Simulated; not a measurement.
## NaFeO2-type NaCmS2, explained

The computed numbers are results of PBE, scalar-relativistic (collinear spin) in a plane-wave PAW code at 420 eV, Γ-centred 8×8×4 mesh, 0.05 eV Gaussian smearing. The datasets are the program's generated set soft_2.

The structure was built from a prototype; whether the compound forms in it isn't claimed.

The relaxed structure (symmetry read at 0.01 Å). Symmetry: R-3m, No. 166, trigonal system. Conventional cell: a = 4.069 Å, b = 4.069 Å, c = 20.044 Å, α = 90.00°, β = 90.00°, γ = 120.00°. Around Na (site symmetry -3m) lie 6 S at 2.97 Å. Cm (site symmetry -3m) has 6 S at 2.80 to 2.81 Å as nearest neighbours. S (site symmetry 3m) is surrounded by 3 Cm at 2.80 to 2.81 Å and 3 Na at 2.97 Å. (Shells end 15 % past the nearest neighbour.)

**Question.** Should it be a metal or an insulator?

**Answer.** Formal charges Na⁺, Cm³⁺, S²⁻ leave Cm³⁺ with an open 5f⁷ shell. A part-filled shell gives a gap only if something splits it: here on each such atom exchange fills one spin channel and leaves the other empty, so the half-filled shell acts almost as a closed one, and the gap is 1.85 eV.

**Question.** What kind of gap is it?

**Answer.** It is indirect: 1.85 eV, against 1.99 eV for the smallest direct gap. Within 0.6 eV of the edges the projected states are 67 % S 3p at the top of the valence band and 91 % Cm 5f at the bottom of the conduction band. Without a U the empty f levels lie too low, so this edge is partly the functional's doing; with a U it could pass to the Cm d band and the gap widen.

**Question.** What moment should the f shell carry?

**Answer.** Hund's first rule gives Cm³⁺ with 7 f electrons 7 unpaired spins, a spin moment of 7 μB; the run has 6.59 μB on Cm (atomic spheres) and 7.21 f electrons on orthogonalised orbitals. The moment is close to the ion's, so in this run the shell is localised and nearly fully polarised.

**Question.** What fixes the bond lengths?

**Answer.** Shannon's ionic radii give a check on the bond lengths: Na⁺ with 6 neighbours 1.02 Å + S²⁻ 1.84 Å = 2.86 Å against a computed mean of 2.97 Å; Cm³⁺ with 6 neighbours 0.97 Å + S²⁻ 1.84 Å = 2.81 Å against a computed mean of 2.80 Å. The largest miss is 4 %; bonds longer than the sum point to crowding of the anions, a structure that doesn't suit these ions, or a functional that overestimates volumes.

**Question.** How ionic is it?

**Answer.** Bader charges against formal ones: Na +0.85 (+1), Cm +1.74 (+3), S −1.30 (−2). The cations give up 65 % of the formal charge; Bader charges stay under formal ones because the anions' density reaches into the cations' basins, the more so the higher the formal charge and the softer the anion.

All results together:

```
Volume                                       : 23.95 Å³/atom
Band gap                                     : 1.85 eV
Smallest direct gap                          : 1.99 eV (over both spins)
Magnetic state                               : antiferromagnetic
Site spin moments                            : Cm 6.59, -6.59 μB
Spin moment of the cell                      : 0.00 μB
Bader charges                                : Na 0.85; Cm 1.74; S -1.30 e
f electrons (orthogonalised atomic orbitals) : Cm 7.21
```

Semilocal functionals without a U place occupied f levels too high and empty ones too low, so gaps that touch them come out too small. These numbers lack spin–orbit coupling. The run wasn't fully tested for a lower electronic state. Site moments are of spin, integrated over atomic spheres.

Run time: the run behind this (8 atoms in its input, 2 SCF iterations) took 4.7 min of wall time on 2 threads (processor not recorded). The program was a development build.
